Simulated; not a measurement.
The relaxed structure here is a generated cell of Sb: the first start was made by a random draw of sites in a space group, and the end was not matched to a known phase here, so it may be hypothetical. Known forms of Sb include space group No. 166.

One stationary structure of Sb. All values below come from PBE (plane waves to 420 eV, PAW, scalar-relativistic).

```
CELL_PARAMETERS angstrom
      4.20142     0.00000     0.00000
     -0.16377     6.97233     0.00000
     -0.17039    -0.81313     6.92511
ATOMIC_POSITIONS crystal
  Sb 0.60900 0.83278 0.52853
  Sb 0.94366 0.20952 0.37816
  Sb 0.94317 0.68292 0.90572
  Sb 0.43006 0.39780 0.80273
  Sb 0.08046 0.61871 0.31468
  Sb 0.43025 0.10713 0.09299
```

Q: Determine the symmetry and give the standard cell with its independent sites.

A: Space group Cm (No. 8); a = 9.2739 Å, b = 10.4197 Å, c = 4.2014 Å, α = γ = 90.00°, β = 92.06°

```
atom  site  symmetry       x       y       z
----  ----  --------  ------  ------  ------
Sb      2a         m  0.0285  0.5000  0.6090
Sb      4b         1  0.1417  0.2364  0.9437
Sb      4b         1  0.4481  0.3546  0.4301
Sb      2a         m  0.3146  0.0000  0.0805
```

Q: Give the shortest distances between elements (the closest pairs, up to four, under 3.6 Å).

A: Sb–Sb 2.85 Å.

```yaml
volume_per_atom: 33.81 Å³
density: 5.98 g/cm³
band_gap: zero (metallic)
Density of states at the Fermi level: about 0.26 states/eV/atom (0.05 eV Fermi–Dirac broadening, 11×7×7 k-mesh)
```

The calculation was run without spin polarisation.

It was reached from a disturbed copy of a P-6m2 (No. 187) cell, against which it lies -0.19 eV/atom.
